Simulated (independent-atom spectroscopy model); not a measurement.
Simulated microprobe data: single-scattering Monte Carlo (8000 tracks, Dirac elastic cross sections, Joy-Luo stopping), k-ratios against notional pure-element standards, absorption on the way out, no fluorescence or Coster-Kronig feeding. H to Be give no line.

Q: At 20 keV and take-off angle 40° a compound of density 8.95 g/cm³ gives the k-ratios Yb Lα 0.564, Sn Lα 0.355. It holds only these elements. What is its simplest formula?

A: The composition follows by iterating the matrix correction: YbSn, with mass fractions Yb 59.3 %, Sn 40.7 %. The matrix corrections, mass fraction over k-ratio, are Yb 1.05, Sn 1.15; the escaping fractions of the generated X-rays are Yb 0.93, Sn 0.71.

Run: 0.66 s of CPU time on 1 thread of Intel(R) Xeon(R) Processor @ 2.60GHz (shared host), peak memory 0.87 GiB. The time includes the standards where they had not yet been cached.
